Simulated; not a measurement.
## Heat capacity per volume for small, fast devices

A short materials screen. The energy that a pulse needs to warm a small volume, and the thermal time constant, scale with heat capacity per volume.

The reference row is MgO. A cube of 20 nm edge is warmed by 50 K from 300 K, with the heat capacity held at its 300 K value. All rows have a gap.

### Data

Levels of theory: C_V, highest phonon, zero-point energy, vibrational entropy: PBE, harmonic phonons over the whole zone; volume per atom: PBE, relaxed cell. The D3 dispersion term is added in values of the rows MoSe2, CdI2.

Model: share of the Dulong–Petit value = C_V/24.94; C per volume = C_V/(0.6022 V); energy = C per volume × edge³ × ΔT, with 1 nm³ = 10⁻²¹ cm³.

| crystal | C_V at 300 K (J/(K·mol of atoms)) | V (Å³/atom) | highest phonon (cm⁻¹) | zero-point energy (meV/atom) | vibrational entropy at 300 K (J/(K·mol of atoms)) | share of 3R (%) | C per volume (J/(K·cm³)) | energy (fJ) |
|---|---|---|---|---|---|---|---|---|
| AgI (zinc blende) | 24.6 | 36.40 | 110 | 13 | 56.6 | 99 | 1.122 | 0.45 |
| CsCl (CsCl type) | 24.7 | 37.21 | 143 | 13 | 55.0 | 99 | 1.102 | 0.44 |
| Be2C (Fm-3m) | 12.9 | 6.76 | 961 | 114 | 6.6 | 52 | 3.169 | 1.3 |
| MgO (rock salt), reference | 19.0 | 9.62 | 678 | 70 | 14.7 | 76 | 3.280 | 1.3 |
| MoSe2 (P6₃/mmc) | 22.8 | 19.74 | 350 | 38 | 29.0 | 91 | 1.918 | 0.77 |
| CsI (CsCl type) | 24.8 | 50.81 | 79 | 8 | 65.5 | 99 | 0.811 | 0.32 |
| CdI2 (CdI2 type) | 24.6 | 35.46 | 147 | 14 | 52.5 | 99 | 1.152 | 0.46 |

Runs started from generated or typed cells: CsCl; MgO (from a cinnabar-type cell that relaxed to rock salt). Spin–orbit coupling is left out unless named.

### Worked example

For CsCl, step by step:

1. share of 3R: 100 × 24.7/24.94 = 99 %
2. heat capacity per volume: 24.7/(0.6022 × 37.21) = 1.102 J/(K·cm³)
3. energy: 1.102 × 20³ × 50 × 10⁻⁶ = 0.44 fJ

### Result

Ranking by heat capacity per volume, lowest first: CsI (0.811 ± 0.044), CsCl (1.102 ± 0.059) ≈ AgI (1.122 ± 0.060) ≈ CdI2 (1.152 ± 0.062), MoSe2 (1.918 ± 0.10), Be2C (3.169 ± 0.17) ≈ MgO (3.280 ± 0.18). The ± follows from allowances picked for this note (C_V 2 %, volume per atom 4 %, 3 % for the model), carried to first order and added in quadrature; ≈ joins neighbours closer than their two ± added in quadrature. On this figure 5 of 6 candidates do clearly better than the reference.

Heat capacity per volume falls with volume per atom in these rows (rank correlation −0.96 over 7 rows). The usual reason: near the classical limit every atom holds 3k_B, so the number of atoms per volume decides.

### Caveats

Constant-volume harmonic values; C_P is higher, by little in stiff crystals and by several percent in soft ones. Where several phases of a formula are at hand, those over 0.1 eV/atom above the lowest were not drawn (by r²SCAN where it compared them, else by the largest value; a layered or molecular lowest phase counts only with a dispersion term); other phases could lie lower still. The rows are a sample and no shortlist: familiar crystals first, some related and some not, whatever their agreement with measurement; tables with many equal figures were not kept. Limits of the draw: crystals with a gap; no unfamiliar magnets, and cubic perovskites only if shown or known to be stable. As a rule kept out of such tables: 4f compounds, open-shell compounds run without a Hubbard term, cells found unstable in the tests at hand, cells close to a higher symmetry, and runs set to a pressure or over 12 % in volume from the crystal's fullest run.
